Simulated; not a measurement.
Zr: computed property card

Zr:
```yaml
crystal:
  lattice:
    - [4.97143, 0.00000, 0.00000]
    - [-2.48571, 4.30538, 0.00000]
    - [0.00000, 0.00000, 3.11211]
  atoms:
    - { symbol: Zr, position: [0.00000, 0.00000, 0.00000] }
    - { symbol: Zr, position: [0.33333, 0.66667, 0.50000] }
    - { symbol: Zr, position: [0.66667, 0.33333, 0.50000] }
```

Space group P6/mmm (No. 191); conventional cell a = b = 4.971 Å, c = 3.112 Å, α = β = 90.00°, γ = 120.00°.

Method: the unnamed program at the PBEsol level (PAW). The cell and atoms are relaxed at this level. Other levels are named where they apply.

### Cell and energy

Volume per atom: 22.20 Å³
Density: 6.82 g/cm³

### Electronic structure

Electronic character: metallic (no gap)
Density of states at the Fermi level: 0.89 states/eV per atom (mean over ±0.08 eV)
Gap with spin–orbit coupling: none (metallic)

### Mechanics

- Bulk modulus (Birch–Murnaghan fit) = 102 GPa
- Pressure derivative B′ = 3.5
- Elastic constants (relaxed ions, GPa) = C11 = 173, C12 = 81.1, C13 = 51.1, C33 = 205, C44 = 31.9
- Mechanical stability = stable (all eigenvalues of C positive)
- Hill bulk and shear moduli = 102 and 44.1 GPa
- Young's modulus = 116 GPa
- Poisson's ratio = 0.31
- Debye temperature from the elastic constants = 301 K

### Phonons

- Highest zone-centre frequency = 147 cm⁻¹
- Zone-centre stability = no imaginary mode at Γ

This is a known high-pressure phase of the composition, computed here at zero pressure and temperature. Symmetry was held in the PBEsol relaxation. No spin polarisation was allowed. As this level gives no gap, shear constants depend on the k-mesh and smearing (Fermi–Dirac, 0.1 eV here). As this level gives no gap, phonon frequencies hold no LO–TO term and depend on the k-mesh and smearing (Fermi–Dirac, 0.1 eV here). Axis ratios of metals converge slowly with the k-mesh, so a and c are less sure than the volume. Scalar-relativistic: spin–orbit coupling is off unless named, which matters more the heavier the elements.

Potentials: the earlier of the program's two PAW sets. The files were generated under PBE; for other functionals the program regenerates the frozen cores, and for LDA and PBEsol the local potential too.
